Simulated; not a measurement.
The relaxed structure here is a generated cell of InAs: the first start was made by placing the elements on the sites of a structure type, and the end was not matched to a known phase here, so it may be hypothetical. Known forms of InAs include space group No. 216.

One stationary structure of InAs. Space group P4/mmm (No. 123). The numbers are results of PBE (plane waves to 420 eV, PAW, scalar-relativistic), not measurements.

```cif
data_As2In2
_chemical_formula_sum 'In2 As2'
_space_group_name_H-M_alt 'P4/mmm'
_space_group_IT_number 123
_space_group_name_Hall '-P 4 2'
_cell_length_a 3.90667
_cell_length_b 3.90667
_cell_length_c 7.01713
_cell_angle_alpha 90.000
_cell_angle_beta 90.000
_cell_angle_gamma 90.000
loop_
_atom_site_label
_atom_site_type_symbol
_atom_site_symmetry_multiplicity
_atom_site_Wyckoff_symbol
_atom_site_fract_x
_atom_site_fract_y
_atom_site_fract_z
_atom_site_occupancy
In1 In 2 g 0.00000 0.00000 0.29150 1
As1 As 2 h 0.50000 0.50000 0.17359 1
```

| Quantity | Value |
|---|---|
| Volume per atom | 26.77 Å³ |
| Band gap | no gap (metallic) |
| Density of states at the Fermi level | about 0.26 states/eV/atom (0.05 eV Fermi–Dirac broadening, 12×12×7 k-mesh) |
| Shortest distances | As–As 2.44 Å; As–In 2.88 Å; In–In 2.93 Å |
| k-mesh | 12×12×7 |

Band energies at high-symmetry points (eV from the Fermi level; labels of this space group; no spin-orbit coupling), from −5 eV up to 3.6 eV:

| point | energies |
|---|---|
| Γ | -1.85 -1.85 -1.22 -0.85 -0.19 -0.19 0.10 2.58 |
| X | -3.87 -2.25 -0.65 1.20 2.36 2.66 3.33 |
| M | -4.63 -4.49 -4.49 -2.81 -2.81 -2.70 -2.23 0.27 2.15 2.15 |
| Z | -4.40 -4.15 -1.68 -1.68 -0.87 -0.53 -0.53 1.09 |
| R | -3.15 -0.61 -0.39 0.21 1.11 1.66 3.29 |
| A | -4.34 -4.20 -4.20 -3.35 -3.35 -3.20 -2.23 2.20 2.38 |

No spin polarisation in the result.

It was reached from a disturbed copy of a Pm-3m (No. 221) cell (CsCl type), against which it lies -0.21 eV/atom.
